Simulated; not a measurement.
Input:

Input:
```yaml
crystal:
  lattice:
    - [3.8427093328, 0.0, 0.0]
    - [0.0, 3.8427093328, 0.0]
    - [0.0, 0.0, 4.4854903776]
  atoms:
    - { symbol: Ti, position: [0.5, 0.5, 0.5918793756] }
    - { symbol: Pb, position: [0.0, 0.0, 0.14038289] }
    - { symbol: O, position: [0.0, 0.5, 0.4889405938] }
    - { symbol: O, position: [0.5, 0.0, 0.4889405938] }
    - { symbol: O, position: [0.5, 0.5, 0.9800565467] }
kpoints:
  mp_grid: { grid: [7, 7, 6] }
hamiltonian:
  xc: r2scan
  pseudopotentials: { paw: { folder: ./paw }, kind: paw }
scf:
  occupations: { method: fixed }
elastic: { mode: relaxed_ion, stencil: two_point, amplitude: 0.005, f_tol: 0.0005 }
output: { polarization: {} }
```

Output (shortened):

```
Pseudopotential: Ti, paw, valence charge 12
Pseudopotential: Pb, paw, valence charge 14
Pseudopotential: O, paw, valence charge 6
Functional definition: r2SCAN
Crystal: 5 atoms, lattice volume = 66.235 Å³
Basis set: ecut = 500 eV, 1685 PW (Γ), exchange–correlation on 120×120×144 points (64 copies of the dense FFT grid, shifted against one another)
Bands: 27, of which v1, the nominal top of the filled ones, is band 22 counted from 1 (21 counted from 0)
Symmetry: 8 space group operations
Space group: P4mm (ITA 99), of the structure as read, at distance tolerance 4.0e-5 Å
k-points: 40 of 294 (time reversal used)
SCF 1 converged in 15 iterations: F = -16137.970346 eV  dr2 = 9.27e-14
relax step   1: F+E_penalty+E_count = -16137.97034629 eV  Δ(F+E_penalty+E_count) = +0.000e0 eV  max|allowed force component| = 1.331e-3 eV/Å  Δτ_max = 0.0000 Å  (15 SCF iters, accepted)
Crystal: 5 atoms, lattice volume = 66.235 Å³
SCF 2 converged in 10 iterations: F = -16137.970346 eV  dr2 = 1.22e-14
relax step   2: F+E_penalty+E_count = -16137.97034632 eV  Δ(F+E_penalty+E_count) = -2.692e-8 eV  max|allowed force component| = 9.278e-4 eV/Å  Δτ_max = 0.0000 Å  (10 SCF iters, accepted)
Crystal: 5 atoms, lattice volume = 66.235 Å³
SCF 3 converged in 8 iterations: F = -16137.970346 eV  dr2 = 3.71e-15
relax step   3: F+E_penalty+E_count = -16137.97034633 eV  Δ(F+E_penalty+E_count) = -1.206e-8 eV  max|allowed force component| = 2.280e-4 eV/Å  Δτ_max = 0.0000 Å  (8 SCF iters, accepted)
Crystal: 5 atoms, lattice volume = 66.235 Å³
SCF 4 converged in 10 iterations: F = -16137.970346 eV  dr2 = 6.90e-16
Crystal: 5 atoms, lattice volume = 66.235 Å³
SCF 5 converged in 2 iterations: F = -16137.970346 eV  dr2 = 1.26e-16
Crystal: 5 atoms, lattice volume = 65.903 Å³
Basis set: ecut = 500 eV, 1675 PW (Γ), exchange–correlation on 120×120×144 points (64 copies of the dense FFT grid, shifted against one another)
Symmetry: 4 space group operations
k-points: 64 of 294 (time reversal used)
SCF 6 converged in 14 iterations: F = -16137.968945 eV  dr2 = 1.41e-14
relax step   1: F+E_penalty+E_count = -16137.96894465 eV  Δ(F+E_penalty+E_count) = +0.000e0 eV  max|allowed force component| = 4.452e-2 eV/Å  Δτ_max = 0.0000 Å  (14 SCF iters, accepted)
Crystal: 5 atoms, lattice volume = 65.903 Å³
SCF 7 converged in 14 iterations: F = -16137.969067 eV  dr2 = 5.77e-15
relax step   2: F+E_penalty+E_count = -16137.96906744 eV  Δ(F+E_penalty+E_count) = -1.228e-4 eV  max|allowed force component| = 6.553e-2 eV/Å  Δτ_max = 0.0084 Å  (14 SCF iters, accepted)
Crystal: 5 atoms, lattice volume = 65.903 Å³
SCF 8 converged in 11 iterations: F = -16137.969180 eV  dr2 = 6.73e-14
relax step   3: F+E_penalty+E_count = -16137.96918019 eV  Δ(F+E_penalty+E_count) = -1.127e-4 eV  max|allowed force component| = 1.972e-2 eV/Å  Δτ_max = 0.0034 Å  (11 SCF iters, accepted)
Crystal: 5 atoms, lattice volume = 65.903 Å³
SCF 9 converged in 11 iterations: F = -16137.969205 eV  dr2 = 8.06e-14
relax step   4: F+E_penalty+E_count = -16137.96920475 eV  Δ(F+E_penalty+E_count) = -2.456e-5 eV  max|allowed force component| = 4.692e-3 eV/Å  Δτ_max = 0.0019 Å  (11 SCF iters, accepted)
Crystal: 5 atoms, lattice volume = 65.903 Å³
SCF 10 converged in 9 iterations: F = -16137.969205 eV  dr2 = 1.71e-14
[...]
SCF 47 converged in 8 iterations: F = -16137.970077 eV  dr2 = 9.45e-14
relax step   7: F+E_penalty+E_count = -16137.97007682 eV  Δ(F+E_penalty+E_count) = -1.185e-7 eV  max|allowed force component| = 1.156e-5 eV/Å  Δτ_max = 0.0001 Å  (8 SCF iters, accepted)
Crystal: 5 atoms, lattice volume = 66.234 Å³
SCF 48 converged in 2 iterations: F = -16137.970077 eV  dr2 = 6.47e-15
Crystal: 5 atoms, lattice volume = 66.234 Å³
SCF 49 converged in 11 iterations: F = -16137.969811 eV  dr2 = 2.54e-14
relax step   1: F+E_penalty+E_count = -16137.96981061 eV  Δ(F+E_penalty+E_count) = +0.000e0 eV  max|allowed force component| = 1.638e-4 eV/Å  Δτ_max = 0.0000 Å  (11 SCF iters, accepted)
Crystal: 5 atoms, lattice volume = 66.234 Å³
SCF 50 converged in 2 iterations: F = -16137.969811 eV  dr2 = 9.58e-15
Crystal: 5 atoms, lattice volume = 66.234 Å³
SCF 51 converged in 11 iterations: F = -16137.969811 eV  dr2 = 3.31e-14
relax step   1: F+E_penalty+E_count = -16137.96981061 eV  Δ(F+E_penalty+E_count) = +0.000e0 eV  max|allowed force component| = 1.639e-4 eV/Å  Δτ_max = 0.0000 Å  (11 SCF iters, accepted)
Crystal: 5 atoms, lattice volume = 66.234 Å³
SCF 52 converged in 2 iterations: F = -16137.969811 eV  dr2 = 1.25e-14
SCF converged after 2 iterations
Stability not checked: this state was not tested for a lower state beside it, because too few of the mixer's solves of this state at the end of the SCF gave a …
Free energy (F): -16137.970346 eV
Harris-Foulkes:  -16137.970346 eV  (|F-HF|=7.28e-12)
Internal energy: -16137.970346 eV  (E = F + TS)
E sigma→0 (E₀):  -16137.970346 eV
Fermi energy:    9.396538 eV
--- Per-component energies (eV) ---
  E_band       = -241.007182
  E_kinetic    = 1080.558263
  E_local      = -2868.437420  (includes V_loc(G=0)·N_el)
  E_nonlocal   = 517.471220
  E_hartree    = 1096.297147
  E_xc         = -522.717761
  E_vxc        = -623.985809  (∫ρ·V_xc dr)
  E_paw        = -11958.479194  (= ΣΔE_a)
  E_vpaw       = -580.220136  (= ΣTr[D̂ρ^β])
  E_aug_tail   = 0.000765  (compensation charges beyond the density's cutoff)
  E_vtau       = 41.011641  (kinetic-family band-sum trace: ∫τ·v_τ [+ j·A + Jᵃ·Aᵃ] dr)
  E_ewald      = -3483.279388
  E_core_change = 0.616022  (= ΣΔE_core)
  E_smearing   =  0.000000  (= −TS)
  E_closure    = 0.000000  (closes the sum)
  Σ components = -16137.970346   (vs F -16137.970346, Δ=0.00e0)
--- Forces (eV/Å), atoms counted from 1 ---
  atom   1  Ti     0.00000000     0.00000000     0.00027099
  atom   2  Pb     0.00000000     0.00000000     0.00009858
  atom   3  O      0.00000000     0.00000000    -0.00006085
  atom   4  O      0.00000000     0.00000000    -0.00006085
  atom   5  O      0.00000000     0.00000000    -0.00003275
  max |Σ_I F_I| component: 2.15e-4 eV/Å
--- Stress (GPa, compression-positive) ---
       -0.004153       0.000000       0.000000
        0.000000      -0.004153       0.000000
        0.000000       0.000000       0.006551
  P = ⅓ Tr σ = -0.0006 GPa (-0.006 kbar)
--- Band table (eV; the first three rows and the last of 40) ---
  k-point 0: bands = ["-49.5151", "-24.9045", "-24.6758", "-24.6758", "-9.6725", "-8.6739", "-8.3439", "-6.5502", "-6.5502", "-6.5107", "-6.5002", "-6.3899", "2.9919", "5.4435", "5.4435", "6.2714", "6.7311", "6.7311", "7.0030", "7.2405", "8.0789", "8.0789", …
  k-point 1: bands = ["-49.5150", "-24.9077", "-24.6757", "-24.6757", "-9.6240", "-8.6658", "-8.3467", "-6.5526", "-6.5526", "-6.5106", "-6.4995", "-6.4011", "2.6857", "5.3942", "5.3942", "6.5335", "6.7916", "6.7916", "7.0272", "7.2236", "8.0858", "8.0858", …
  k-point 2: bands = ["-49.5150", "-24.9139", "-24.6755", "-24.6755", "-9.5219", "-8.6495", "-8.3567", "-6.5574", "-6.5574", "-6.5102", "-6.4980", "-6.4236", "2.2130", "5.3030", "5.3030", "6.2206", "6.9129", "6.9129", "7.1903", "7.9377", "8.0924", "8.0924", …
  k-point 39: bands = ["-49.5118", "-24.9080", "-24.7477", "-24.7477", "-8.6858", "-8.6445", "-8.3373", "-6.4997", "-6.4885", "-6.3925", "-6.2373", "-6.2232", "2.2630", "4.3861", "4.5340", "4.5812", "5.4203", "5.7908", "6.1657", "8.2583", "8.2970", "8.8235", …
--- Elastic constants: 4 strain directions × 2 members + reference (group order 8) ---
  dense FFT box of the reference and of every strained cell: 30×30×36
  strains applied: 11, 33, 23, 12; error gains …
  reference relaxed by the batch: 3 steps …
  largest displacement 5.2e-5 Å; the constants are those of the deck's cell at these positions:
  atoms:
    - { symbol: Ti, position: [0.5, 0.5, 0.5918787408804763] }
    - { symbol: Pb, position: [0.0, 0.0, 0.14039011572477147] }
    - { symbol: O, position: [0.0, 0.5, 0.48894312573178633] }
    - { symbol: O, position: [0.5, 0.0, 0.48894312573178633] }
    - { symbol: O, position: [0.5, 0.5, 0.9800448918311794] }
  C = ∂σ_k/∂η_j (tension-positive GPa; Voigt order 11 22 33 23 13 12):
       219.210    100.365     64.998      0.000      0.000      0.000
       100.365    219.210     64.998      0.000      0.000      0.000
        65.040     65.040     45.496      0.000      0.000      0.000
         0.000      0.000      0.000     51.414      0.000      0.000
         0.000      0.000      0.000      0.000     51.414      0.000
         0.000      0.000      0.000      0.000      0.000    102.997
  reference stress σ⁰ (GPa):      0.004      0.004     -0.007      0.000      0.000      0.000
  moduli (Voigt/Reuss/Hill, GPa): K = 104.97/40.43/72.70   G = 58.07/29.59/43.83   E = 109.49   ν = 0.249
  mechanically stable: yes (min eigenvalue of sym C = 17.51 GPa)
  e, the proper piezoelectric tensor (elastic.mode: relaxed_ion; C/m²; rows x y z; Voigt order 11 22 33 23 13 12):
       0.00000    0.00000    0.00000    0.00000    3.08596    0.00000
       0.00000    0.00000    0.00000    3.08596    0.00000    0.00000
       1.54027    1.54027    2.60773    0.00000    0.00000    0.00000
  ±, each entry's uncertainty from the finite density of the strings (C/m²), an estimate: the size of the correction for it that the entry includes:
       0.00000    0.00000    0.00000    0.00000    0.01641    0.00000
       0.00000    0.00000    0.00000    0.01641    0.00000    0.00000
       0.00580    0.00580    0.00519    0.00000    0.00000    0.00000
  strain η (Voigt 11):  stress-route row diagonal C_11 = 219.21 GPa, energy-path curvature d²(F+E_count+ΔE)/dδ²/Ω₀ = 219.16 GPa
         δ    σ_11 (GPa)             F (eV)   n_scf  n_hpsi   n_pw
    -5.000e-3      -1.1114      -16137.9692053       2   14694   1686   relax 5 steps, max|allowed force component| 3.08e-4 eV/Å
     5.000e-3       1.0807      -16137.9692280       2   14759   1704   relax 6 steps, max|allowed force component| 7.54e-6 eV/Å
  strain η (Voigt 33):  stress-route row diagonal C_33 = 45.50 GPa, energy-path curvature d²(F+E_count+ΔE)/dδ²/Ω₀ = 45.42 GPa
         δ    σ_33 (GPa)             F (eV)   n_scf  n_hpsi   n_pw
    -5.000e-3      -0.2368      -16137.9700824       2    9225   1688   relax 6 steps, max|allowed force component| 1.02e-4 eV/Å
     5.000e-3       0.2182      -16137.9701336       2    9195   1704   relax 6 steps, max|allowed force component| 5.78e-5 eV/Å
  strain η (Voigt 23):  stress-route row diagonal C_44 = 51.41 GPa, energy-path curvature d²(F+E_count+ΔE)/dδ²/Ω₀ = 51.41 GPa
         δ    σ_23 (GPa)             F (eV)   n_scf  n_hpsi   n_pw
    -5.000e-3      -0.2571      -16137.9700768       2   20449   1694   relax 7 steps, max|allowed force component| 1.16e-5 eV/Å
     5.000e-3       0.2571      -16137.9700768       2   20414   1694   relax 7 steps, max|allowed force component| 1.16e-5 eV/Å
  strain η (Voigt 12):  stress-route row diagonal C_66 = 103.00 GPa, energy-path curvature d²(F+E_count+ΔE)/dδ²/Ω₀ = 103.00 GPa
         δ    σ_12 (GPa)             F (eV)   n_scf  n_hpsi   n_pw
    -5.000e-3      -0.5150      -16137.9698106       2   14778   1696   relax 1 steps, max|allowed force component| 1.64e-4 eV/Å
     5.000e-3       0.5150      -16137.9698106       2   14750   1696   relax 1 steps, max|allowed force component| 1.64e-4 eV/Å
--- Formal polarisation (Berry phase): one branch of a lattice of values; only differences between neighbouring runs are physical ---
  axis  mesh            electronic          ionic      p = total  spread (rad)  least overlap  resolved gap  δp at fixed H ≤   (phases in cycles; p mod 2 …
  b1    7×7×6           0.00000000    12.00000000    12.00000000      0.000000         0.9129        3.1854           3.4e-6
  b2    7×7×6           0.00000000    12.00000000    12.00000000      0.000000         0.9129        3.1854           3.4e-6
  b3    7×7×6           0.25830754    20.81559337    21.07390091      0.187577         0.9354        3.1854           3.0e-6
  quantum along a1:   0.11603327 e/Å² =   185.905794 µC/cm²
  quantum along a2:   0.11603327 e/Å² =   185.905794 µC/cm²
  quantum along a3:   0.13544249 e/Å² =   217.002791 µC/cm²
  P = (  0.69619962,   0.69619962,   1.42715079) e/Å² = ( 1115.434763,  1115.434763,  2286.547654) µC/cm²  (mod the quanta)
```

Cost: around 13 core-minutes (rough) on shared cores.

Its axis ratio c/a = 1.17 departs by over 6 % from that of the usual cell of this phase: another minimum, or an error of the functional. Symmetry was held in the r²SCAN relaxation; phonons on a q-mesh show no instability. The run is not spin-polarised. Spin–orbit coupling is left out wherever it is not named.

Potentials: the earlier of the program's two PAW sets.

The program is a plane-wave DFT code.
